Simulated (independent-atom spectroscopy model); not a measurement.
Electron backscattering and penetration of Rb₄Fe₂S₅

Material: Rb₄Fe₂S₅, density 3.217 g/cm³ (from a DFT-relaxed cell). Monte Carlo simulation with 6000 electron tracks, free-atom Dirac elastic cross sections and the Joy-Luo stopping power; no straggling, secondaries or channelling.

Beam tilt 45° from the normal.

```
beam (keV)  backscatter coefficient  mean exit energy / beam energy  depth holding 99 % of tracks (nm)  median deposition depth (nm)  radius holding 90 % of exits (nm)
         3                     0.40                            0.70                                130                            34                                 78
        10                     0.41                            0.73                                840                           240                                520
        15                     0.40                            0.74                               1700                           470                               1000
```

Run: 1.0 s of CPU time on 1 thread of Intel(R) Xeon(R) Processor @ 2.60GHz (shared host), peak memory 0.87 GiB.
